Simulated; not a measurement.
A starting guess for ZrO2:

```yaml
crystal:
  lattice:
    - [0.00000, 2.53713, 2.53713]
    - [2.53713, 0.00000, 2.53713]
    - [2.53713, 2.53713, 0.00000]
  atoms:
    - { symbol: Zr, position: [0.00000, 0.00000, 0.00000] }
    - { symbol: O, position: [0.25000, 0.25000, 0.25000] }
    - { symbol: O, position: [0.75000, 0.75000, 0.75000] }
```

Task: What pressure does the unnamed program at the LDA level (PAW) find here?

Result: -7.3 GPa.

Task: Cell and atoms are relaxed under the start's symmetry. What changes?

Result: The volume shrinks by 2.8 % and the energy changes by -7 meV/atom; space group Fm-3m. Structure at the end of this first relaxation, on an 8×8×8 k-mesh:
```yaml
crystal:
  lattice:
    - [0.00000, 2.51311, 2.51311]
    - [2.51311, 0.00000, 2.51311]
    - [2.51311, 2.51311, 0.00000]
  atoms:
    - { symbol: Zr, position: [0.00000, 0.00000, 0.00000] }
    - { symbol: O, position: [0.25000, 0.25000, 0.25000] }
    - { symbol: O, position: [0.75000, 0.75000, 0.75000] }
```

This is a known high-temperature phase of the composition, computed here at zero pressure and temperature. The cell was relaxed with LDA under the symmetry of its start; whether a distortion lowers the energy is not shown. No spin polarisation was allowed.

Potentials: the later of the program's two PAW sets.
